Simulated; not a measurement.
Field gradients of KAs4BrO6 from run to run

Cell of run 1: a COD entry.

```cif
data_KAs4BrO6
_symmetry_space_group_name_H-M 'P6/mmm'
_symmetry_Int_Tables_number 191
_cell_length_a 5.2600
_cell_length_b 5.2600
_cell_length_c 8.9700
_cell_angle_alpha 90.000
_cell_angle_beta 90.000
_cell_angle_gamma 120.000
loop_
_atom_site_label
_atom_site_type_symbol
_atom_site_symmetry_multiplicity
_atom_site_Wyckoff_symbol
_atom_site_fract_x
_atom_site_fract_y
_atom_site_fract_z
K K 1 b 0.0000 0.0000 0.5000
As As 4 h 0.3333 0.6667 0.2080
Br Br 1 a 0.0000 0.0000 0.0000
O O 6 i 0.5000 0.0000 0.3180
```

One atom of each set is listed.

Relaxed positions (PBE, cell held):

K (0.0000, 0.0000, 0.5000)
As (0.3333, 0.6667, 0.2050)
Br (0.0000, 0.0000, 0.0000)
O (0.5000, 0.0000, 0.3168)

All runs are DFT with the program (plane waves and PAW, scalar-relativistic unless spin–orbit coupling is named, Γ-centred meshes, Fermi–Dirac smearing where given) in this cell.

Run 1: PBE, atoms as given; 420 eV, 5×5×3 k-points, smearing 0.02 eV.
Run 2: PBE, atoms relaxed; 420 eV, 5×5×3 k-points, smearing 0.02 eV.
Run 3: r2SCAN, at the relaxed atoms; 500 eV, 5×5×3 k-points, smearing 0.02 eV.

```json
{"run": "1", "As V_zz (η)": "-23.3 (0.00)", "Br V_zz (η)": "0.058 (0.00)", "O V_zz (η)": "9.74 (0.89)"}
```

The results of the other runs, out of order. V_zz in 10²¹ V/m²; 3 of the 4 sets of like atoms are followed.

```tsv
result	As V_zz (η)	Br V_zz (η)	O V_zz (η)
A	-23.2 (0.00)	-0.89 (0.00)	9.54 (0.98)
B	-24.9 (0.00)	0.59 (0.00)	-9.85 (0.97)
```

Q: Which result belongs to which run?

A: A is run 2, B is run 3. Taken one at a time, the functional (r2SCAN with its higher cutoff) moves the tensors on these sites by up to 1.72 (largest principal value of the change, on As), the positions of the atoms (as given or relaxed) by 0.95 (Br). On some sites the largest principal value moves to another axis from run to run, and the sign of V_zz can flip with it. On O η is near 1, so the change of sign is little more than a relabelling of axes.

In runs 1, 3 the atoms aren't at the calculated equilibrium (largest force 0.50, 0.89 eV/Å).

Cost: 3 timed runs behind this (inputs of 12 atoms) took 12 to 29 s of wall time each, on one thread of Arm Neoverse V2. Launch command: `dft run input.yaml --threads 1 --pin off --max-ram 2560MiB --backend cpu --events-out ev --progress --plain --runs-dir out`. The hosts were shared, and the program was a development build.
